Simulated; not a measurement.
Na₂S (anti-fluorite, Fm-3m), the unnamed program at the LDA level (PAW): ε∞ = 3.60, cell volume 65.03 Å³. Infrared-active transverse modes:

```csv
ω_TO (cm⁻¹),oscillator strength S_xx (e²/amu)
219.8,0.1874
```

Problem. Compute the static dielectric constant.

Solution. Each mode adds (4.921e7/V) S/ω²: 2.93. So ε0 = 6.53.

Problem. What LO frequency does the Lyddane–Sachs–Teller relation give?

Solution. ω_LO = ω_TO √(ε0/ε∞) = 296 cm⁻¹.

The LDA relaxation kept the symmetry of its start; phonons on a q-mesh show no instability.

Potentials: the later of the program's two PAW sets.
